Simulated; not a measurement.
**SiNi and its competing phases**

Computed with an electronic-structure code, DFT PBE, scalar-relativistic, plane waves, PAW. All cells share a 420 eV cutoff and Γ-centred k meshes spaced at most about 0.3 Å⁻¹ (about 0.25 or finer for metals, 2π included). No spin polarisation.

Energies over the elements count from the elements' standard structures at the same level, with no fitted energy shifts.

Temperature and zero-point effects are left out.

The competitors are the elements and 6 reference phases of this chemical system (from databases or known types: Si2Ni, Si2Ni3, Si3Ni, SiNi, SiNi2, SiNi3), relaxed at the same level; some compounds that the Crystallography Open Database lists (Si12Ni31) aren't among them, so the margin is a lower bound.

The candidate was reached from: random cell.

```
Si Ni
1.0
     0.00000    2.87557    2.87557
     2.87557    0.00000    2.87557
     2.87557    2.87557    0.00000
Si Ni
2 2
Cartesian
  0.0000 0.0000 0.0000
  1.4378 1.4378 1.4378
  4.3134 4.3134 4.3134
  2.8756 2.8756 2.8756
```

Question: Is it stable, and against what?

Answer: Not the lowest form: another structure of the same formula lies lower. Its formation energy is 0.005 eV/atom. The lowest competing phase at this composition is this:

```csv
phase,space group,source,share of atoms,ΔE_f (eV/atom)
SiNi,Pnma (No. 62),COD,1.0000,-0.505
```

The candidate lies 0.51 eV/atom above this phase. Its margin to the true hull is at least that. The candidate matches no cell in the subsets of the Crystallography Open Database and the Materials Project at hand. A phase this far over the hull is unlikely to be made. It has the NaTl (B32) type. It holds Si–Si bonds in all directions (shortest 2.49 Å).
